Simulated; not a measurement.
Q: LuIr$_{2}$ (cubic Laves (MgCu2 type), Fd-3m) is relaxed with the unnamed program at the r²SCAN level (PAW). What lattice parameters of the conventional cell result?

A: a = 7.463 Å.

The first step of the workflow began from a Materials Project structure, measured or hypothetical; the Crystallography Open Database files this formula in space group No. 227, but the cells were not matched. Whether it is the stable phase at ambient conditions was not checked. The cell was relaxed with r²SCAN under the symmetry of its start; its stability against distortions is not shown here. The run is not spin-polarised. Spin–orbit coupling is left out wherever it is not named.

Potentials: the later of the program's two PAW sets.
